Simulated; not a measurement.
# How HgTe converges under different mixers and occupations

The cell (2 atoms) is HgTe as a measured crystal structure (space group F-43m). Source: COD entry 1538749; it may be a high-temperature, high-pressure or metastable form.

```xyz
2
Lattice="0.0000 3.2200 3.2200 3.2200 0.0000 3.2200 3.2200 3.2200 0.0000" Properties=species:S:1:pos:R:3 pbc="T T T"
Te    4.8300    4.8300    4.8300
Hg    0.0000    0.0000    0.0000
```

Numbers behind element symbols give the atom's place in this list.

Method: DFT, PBE, PAW, plane waves, scalar-relativistic in a development build ahead of 0.2.0.

```
Plane-wave cutoff : 420 eV
k-point mesh      : 6×6×6 (Γ-centred)
Occupations       : Fermi–Dirac smearing, 0.02 eV
Spin              : off
```

The starting density is a sum of atomic densities corrected by a trained network, so it is already close to self-consistency.

Command:
```sh
dft run input.yaml --threads 2 --pin off --max-ram 5120MiB --backend cpu --events-out ev --progress --plain --runs-dir out
```

Machine: 2 threads of Arm Neoverse V2 (shared host).

Each row changes the named settings. The search for lower states is off throughout, and rows that name a mixer don't switch to direct minimisation unless they say so. “A, then B” is a new run with the settings A changed by B. Counts include iterations that the program adds to test a close or to solve more bands, and some failed runs stop two short of their limit.

| settings | iteration limit | outcome | wall time (s) | result against the default run |
| --- | --- | --- | --- | --- |
| default SCF settings | default | converged in 6 iterations | 1.6 | reference |
| one k-point (Gamma), no switch to direct minimisation | 50 | converged in 20 iterations | 0.52 | free energy shifted by +6040 meV/atom, pressure 55.8 GPa against 4.3 |
| cutoff 350 eV | 50 | converged in 6 iterations | 1.2 | free energy shifted by +3.8 meV/atom |
| direct minimisation | 150 | converged in 5 iterations | 2.1 | the same free energy |
| density-residual threshold 1e-4 eV | default | converged in 6 iterations | 0.95 | the same free energy, the program's other tests kept it going past the loose threshold |
| Anderson, β 0.5, history 8, no preconditioner | 50 | converged in 5 iterations | 0.94 | the same free energy |
| Fermi–Dirac width 0.003 eV, no switch to direct minimisation | 50 | converged in 6 iterations | 1.1 | free energy shifted by +0.2 meV/atom, zero-width estimate shifted by +0.1 meV/atom |
| fixed occupations | 50 | converged in 6 iterations | 1.2 | free energy shifted by +0.2 meV/atom, zero-width estimate shifted by +0.1 meV/atom |
| Anderson, β 1.0, history 12, no preconditioner | 50 | converged in 6 iterations | 1.5 | the same free energy |
| linear mixing, β 1.0, Kerker | 50 | converged in 11 iterations | 1.7 | the same free energy |

With the default settings (MSR1 mixing, preconditioner none) the run converges, with no gap on the k-mesh. All runs converged.
